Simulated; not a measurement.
LaWN₃:
```
CELL_PARAMETERS angstrom
      2.82380     1.63032     4.57666
     -2.82380     1.63032     4.57666
      0.00000    -3.26064     4.57666
ATOMIC_POSITIONS crystal
  La 0.53680 0.53680 0.53680
  La 0.03680 0.03680 0.03680
  W  0.78547 0.78547 0.78547
  W  0.28547 0.28547 0.28547
  N  0.00039 0.10326 0.55578
  N  0.55578 0.00039 0.10326
  N  0.10326 0.55578 0.00039
  N  0.05578 0.60326 0.50039
  N  0.60326 0.50039 0.05578
  N  0.50039 0.05578 0.60326
```

Relaxed with PBEsol. Special points in fractions of this cell's reciprocal vectors: Γ (0.000, 0.000, 0.000); T (0.500, 0.500, 0.500); H2 (0.749, 0.251, 0.500); H0 (0.500, -0.251, 0.251); L (0.500, 0.000, 0.000); S0 (0.376, -0.376, 0.000); S2 (0.624, 0.000, 0.376); F (0.500, 0.000, 0.500).

### Question
List the band energies nearest the valence-band maximum at these points for PBEsol with spin–orbit coupling (plane waves, PAW).

### Answer
In eV from the valence-band maximum; about four levels below and three above (degenerate sets whole), none deeper than 8.9 eV; points with the same levels are listed once.

| k | below | above |
|---|---|---|
| Γ | -0.42 -0.42 -0.24 -0.24 | 1.00 1.00 1.06 1.06 |
| T | -0.92 -0.92 -0.92 -0.92 | 2.32 2.32 2.39 2.39 2.39 2.39 |
| H2 | -0.65 -0.65 -0.61 -0.61 | 1.88 1.88 2.11 2.11 |
| L | -0.50 -0.50 -0.48 -0.48 | 1.55 1.55 1.75 1.75 |
| S0 | -0.76 -0.65 -0.16 -0.14 | 1.09 1.41 2.24 |
| F | -0.65 -0.65 0.00 0.00 | 1.39 1.39 2.59 2.59 |

Space group R3c. The first step of the workflow began from a Materials Project structure, measured or hypothetical; the Crystallography Open Database copy checked does not list it. Its standing as an ambient phase is unchecked. The PBEsol relaxation kept the symmetry of its start; phonons on a q-mesh show no instability. No spin polarisation was allowed.

Potentials: the later of the program's two PAW sets.
